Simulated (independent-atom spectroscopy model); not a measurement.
## X-ray reflectivity of MgF₂ / Si

Model calculation of the specular X-ray reflectivity by Parratt recursion with Névot-Croce roughness and Henke factors; no beam divergence or background; θ is the grazing angle of incidence, not 2θ. Photon energy 10000 eV; layers from the top.

```
layer  density (g/cm³)  thickness (nm)  roughness of its top (nm)
 MgF₂             2.92            13.6                       0.31
   Si             2.33       substrate                       0.25
```

```
θ (°)  log₁₀ R
  0.1     0.00
 0.15    -0.01
  0.2    -0.40
 0.25    -1.10
  0.3    -1.85
 0.35    -2.19
  0.4    -2.25
 0.45    -2.44
  0.5    -2.79
 0.55    -3.14
  0.6    -3.20
 0.65    -3.18
  0.7    -3.31
 0.75    -3.58
  0.8    -3.87
 0.85    -3.88
  0.9    -3.82
 0.95    -3.90
    1    -4.14
 1.05    -4.41
  1.1    -4.42
 1.15    -4.34
  1.2    -4.38
 1.25    -4.58
  1.3    -4.85
 1.35    -4.90
  1.4    -4.79
 1.45    -4.79
  1.5    -4.96
 1.55    -5.23
  1.6    -5.32
 1.65    -5.20
  1.7    -5.17
 1.75    -5.30
  1.8    -5.57
 1.85    -5.72
  1.9    -5.60
 1.95    -5.53
    2    -5.62
 2.05    -5.88
```

The reflectivity stays below one half from 0.2° on. Away from its ends the grid shows 5 minima deeper than 0.02 in log₁₀ R, and log₁₀ R is -5.9 at 2.05°.
